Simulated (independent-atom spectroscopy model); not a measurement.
## Neutron scattering length density of InNi₃N

Material: InNi₃N, density 8.943 g/cm³ (from a DFT-relaxed cell). Computed from tabulated neutron scattering lengths and cross sections; absorption goes as the wavelength, and magnetic scattering is left out. The compound holds a resonant absorber, so the scattering length and the 1/v rule are uncertain.

Wavelength 2.5 Å.

- Scattering length density: 7.83 × 10⁻⁶ Å⁻²
- Absorption coefficient: 5.14 cm⁻¹
- Incoherent coefficient: 0.294 cm⁻¹
- N × coherent cross section (no crystal structure): 0.936 cm⁻¹
- 1/e length, absorption and incoherent: 1.84 mm
- X-ray scattering length density at Cu Kα (rₑNΣf₁, Henke): 65.3 × 10⁻⁶ Å⁻²
